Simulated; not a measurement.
A run. Input:

Input:
```yaml
crystal:
  lattice:
    - [2.5180416104, 0.0, 0.0]
    - [-1.2590208052, 2.1806880024, 0.0]
    - [0.0, 0.0, 8.304707931]
  atoms:
    - { symbol: C, position: [0.0, 0.0, 0.5929707943] }
    - { symbol: C, position: [0.0, 0.0, 0.4070292057] }
    - { symbol: C, position: [0.0, 0.0, 0.0929707943] }
    - { symbol: C, position: [0.0, 0.0, 0.9070292057] }
    - { symbol: C, position: [0.3333333333, 0.6666666667, 0.3444737842] }
    - { symbol: C, position: [0.6666666667, 0.3333333333, 0.6555262158] }
    - { symbol: C, position: [0.6666666667, 0.3333333333, 0.8444737842] }
    - { symbol: C, position: [0.3333333333, 0.6666666667, 0.1555262158] }
kpoints:
  mp_grid: { grid: [13, 13, 4] }
  band_path:
    path:
      - [[0.0, 0.0, 0.0], [0.5, 0.0, 0.0], [0.3333333333, 0.3333333333, 0.0], [0.0, 0.0, 0.0], [0.0, 0.0, 0.5], [0.5, 0.0, 0.5], [0.3333333333, 0.3333333333, 0.5], [0.0, 0.0, 0.5]]  # Γ-M-K-Γ-A-L-H-A
      - [[0.5, 0.0, 0.5], [0.5, 0.0, 0.0]]  # L-M
      - [[0.3333333333, 0.3333333333, 0.5], [0.3333333333, 0.3333333333, 0.0]]  # H-K
      - [VBM, CBM]
    npoints: 12
basis: { xc_grid: 2 }
hamiltonian:
  xc: pbe
  pseudopotentials: { paw: { folder: ./paw }, kind: paw }
scf:
  n_extra_bands: 16
  convergence: { dr2_threshold: 0.0000000001 }
  occupations: { method: fixed }
checkpoint: { write: static.run }
output:
  forces: true
  stress: true
  eigenvalues: true
  cutoff_correction: 700 eV
  dos:
    e_range: [-15.0, 12.0]
    de: 0.05
    nscf_kmesh: { grid: [19, 19, 5] }
    projected: { site_lists: { cell: [C] } }
```

Output (shortened):

```
Pseudopotential: C, paw, valence charge 4
Functional definition: PBE
Crystal: 8 atoms, lattice volume = 45.602 Å³
Basis set: ecut = 420 eV, 909 PW (Γ), exchange–correlation on 36×36×120 points (8 copies of the dense FFT grid, shifted against one another)
Bands: 32, of which v1, the nominal top of the filled ones, is band 16 counted from 1 (15 counted from 0)
Symmetry: 24 space group operations
Space group: P63/mmc (ITA 194), of the structure as read, at distance tolerance 3.6e-5 Å
k-points: 63 of 676
SCF iter   1: F=—  HF=-2008.574283 eV  |F-HF|=—  |Δ(HF+E_count)|=         —  Δρ=1.37e-1  dr2=6.10e0  ethr=3.10e-3  ⟨swp⟩=4.8  Hψ=7455  notcnv=0  defer=841
preconditioner: auto → none
SCF iter   2: F=—  HF=-2006.590593 eV  |F-HF|=—  |Δ(HF+E_count)|=    1.98e0  Δρ=5.50e-2  dr2=8.58e-1  ethr=3.10e-3  ⟨swp⟩=2.0  Hψ=3655  notcnv=0  defer=758
SCF iter   3: F=—  HF=-2006.387799 eV  |F-HF|=—  |Δ(HF+E_count)|=   2.03e-1  Δρ=7.19e-3  dr2=1.71e-2  ethr=2.68e-3  ⟨swp⟩=2.9  Hψ=2529  notcnv=0  defer=855
SCF iter   4: F=—  HF=-2006.388970 eV  |F-HF|=—  |Δ(HF+E_count)|=   1.17e-3  Δρ=4.06e-3  dr2=1.11e-2  ethr=5.33e-5  ⟨swp⟩=2.0  Hψ=2444  notcnv=0  defer=880
SCF iter   5: F=—  HF=-2006.386418 eV  |F-HF|=—  |Δ(HF+E_count)|=   2.55e-3  Δρ=1.27e-3  dr2=1.02e-3  ethr=3.47e-5  ⟨swp⟩=2.1  Hψ=2045  notcnv=0  defer=879
SCF iter   6: F=—  HF=-2006.386202 eV  |F-HF|=—  |Δ(HF+E_count)|=   2.15e-4  Δρ=1.76e-4  dr2=1.98e-5  ethr=3.20e-6  ⟨swp⟩=2.0  Hψ=2211  notcnv=0  defer=880
SCF iter   7: F=—  HF=-2006.386206 eV  |F-HF|=—  |Δ(HF+E_count)|=   3.33e-6  Δρ=1.81e-5  dr2=8.92e-8  ethr=6.18e-8  ⟨swp⟩=2.0  Hψ=2339  notcnv=0  defer=610
SCF iter   8: F=—  HF=-2006.386205 eV  |F-HF|=—  |Δ(HF+E_count)|=   2.85e-7  Δρ=3.13e-6  dr2=1.13e-8  ethr=2.79e-10  ⟨swp⟩=2.1  Hψ=2832  notcnv=0  defer=610
SCF iter  10: F=-2006.386205 eV  HF=-2006.386205 eV  |F-HF|=4.55e-13  |Δ(HF+E_count)|=  3.82e-11  Δρ=3.37e-8  dr2=3.04e-13  ethr=1.00e-12  ⟨swp⟩=10.0  Hψ=10552  notcnv=0
SCF 1 converged in 10 iterations: F = -2006.386205 eV  dr2 = 3.04e-13
NSCF: frozen V_eff on 28 k-points
NSCF: frozen V_eff on 28 k-points
NSCF: frozen V_eff on 28 k-points
NSCF: frozen V_eff on 18 k-points
NSCF: frozen V_eff on 3 k-points
NSCF: frozen V_eff on 12 k-points
NSCF: frozen V_eff on 12 k-points
NSCF: frozen V_eff on 10 k-points
NSCF: frozen V_eff on 8 k-points
NSCF: frozen V_eff on 14 k-points
NSCF: frozen V_eff on 9 k-points
NSCF: frozen V_eff on 3 k-points
NSCF: frozen V_eff on 124 k-points
NSCF: frozen V_eff on 120 k-points
SCF converged after 10 iterations
Free energy (F): -2006.386205 eV
Harris-Foulkes:  -2006.386205 eV  (|F-HF|=4.55e-13)
Internal energy: -2006.386205 eV  (E = F + TS)
E sigma→0 (E₀):  -2006.386205 eV
Estimated correction to a cutoff of 700 eV: -0.016865 eV
Fermi energy:    13.384215 eV
--- Per-component energies (eV) ---
  E_band       = 137.746689
  E_kinetic    = 717.693800
  E_local      = -444.961868  (includes V_loc(G=0)·N_el)
  E_nonlocal   = 183.253086
  E_hartree    = 107.022856
  E_xc         = -381.397495
  E_vxc        = -471.020198  (∫ρ·V_xc dr)
  E_paw        = -799.500076  (= ΣΔE_a)
  E_vpaw       = -61.264014  (= ΣTr[D̂ρ^β])
  E_aug_tail   = 0.000170  (compensation charges beyond the density's cutoff)
  E_ewald      = -1388.496679
  E_smearing   =  0.000000  (= −TS)
  E_closure    = 0.000000  (closes the sum)
  Σ components = -2006.386205   (vs F -2006.386205, Δ=0.00e0)
  [band-id]    e_kinetic+e_local+e_nonlocal+2·e_hartree+e_vxc+e_vpaw+e_augmentation_tail = 137.746689   (vs E_band 137.746689, Δ=-2.13e-7)
--- Forces (eV/Å), atoms counted from 1 ---
  atom   1  C      0.00000000     0.00000000    -0.00090723
  atom   2  C      0.00000000     0.00000000     0.00090723
  atom   3  C      0.00000000     0.00000000    -0.00090723
  atom   4  C      0.00000000     0.00000000     0.00090723
  atom   5  C      0.00000000     0.00000000    -0.00096096
  atom   6  C      0.00000000     0.00000000     0.00096096
  atom   7  C      0.00000000     0.00000000    -0.00096096
  atom   8  C      0.00000000     0.00000000     0.00096096
  max |Σ_I F_I| component: 6.01e-17 eV/Å
--- Stress (GPa, compression-positive) ---
        0.009375       0.000000       0.000000
        0.000000       0.009375       0.000000
        0.000000       0.000000      -0.005563
  P = ⅓ Tr σ = 0.0044 GPa (0.044 kbar)
--- Band table (eV; the first three rows and the last of 63) ---
  k-point 0: bands = ["-8.1777", "-6.5402", "-6.4366", "-2.5286", "-0.0823", "6.5612", "6.6551", "10.4586", "10.4586", "11.5541", "11.5541", "11.6608", "11.6608", "13.1662", "13.3842", "13.3842", "18.6841", "18.6841", "18.8486", "20.4950", "20.4950", …
  k-point 1: bands = ["-8.0711", "-7.2243", "-5.5571", "-3.2703", "0.8378", "4.5177", "8.7365", "10.5351", "10.5351", "11.1239", "11.1239", "12.1695", "12.1695", "12.4423", "13.1986", "13.1986", "18.9037", "18.9037", "19.2717", "20.0960", "20.0960", …
  k-point 2: bands = ["-7.7525", "-7.7525", "-4.4567", "-4.4567", "2.5541", "2.5541", "10.7609", "10.7609", "10.7609", "10.7609", "10.7708", "10.7708", "12.7379", "12.7379", "12.7379", "12.7379", "19.4486", "19.4486", "19.4486", "19.4486", "20.0610", …
  k-point 62: bands = ["-1.3896", "-1.3896", "-0.1815", "-0.1815", "1.6670", "1.6670", "2.3927", "2.3927", "4.2109", "4.2109", "5.1061", "5.1061", "7.6779", "7.6779", "8.5991", "8.5991", "18.6286", "18.6286", "22.8303", "22.8303", "24.1042", "24.1042", …
```

Cost: very roughly 10 core-seconds on shared cores.

Space group P6_3/mmc. The workflow started from a Materials Project entry (that database holds measured and hypothetical structures alike). Its sites differ from those of the usual phase in this space group: another stacking or structure type. Symmetry was held in the PBE relaxation; whether a distortion lowers the energy is not shown.

Potentials: the earlier of the program's two PAW sets.

The program is a plane-wave DFT code.
